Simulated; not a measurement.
ZrO$_{2}$:
```xyz
6
Lattice="4.8542 0.0000 0.0000 0.0000 4.8542 0.0000 0.0000 0.0000 3.2464" Properties=species:S:1:pos:R:3 pbc="T T T"
Zr     0.0000     0.0000     0.0000
Zr     2.4271     2.4271     1.6232
O      1.4863     1.4863     0.0000
O      3.9133     0.9408     1.6232
O      0.9408     3.9133     1.6232
O      3.3679     3.3679     0.0000
```

Relaxed with HSE06.

Question: Give charges and volumes of the independent atoms from Bader basins, with the unnamed program at the HSE06 level (PAW).

Answer: 

| atom | Bader charge (e) | Bader volume (Å³) |
|---|---|---|
| Zr1 | +2.76 | 10.0 |
| O3 | -1.38 | 14.1 |

Space group P4_2/mnm (rutile). A made-up cell: these elements were put on the sites of a structure type; the Crystallography Open Database copy checked does not list it. It is not the phase usual at ambient conditions (space group No. 14). The cell was relaxed with HSE06 under the symmetry of its start; whether a distortion lowers the energy is not shown. No spin polarisation was allowed.

Potentials: the later of the program's two PAW sets.
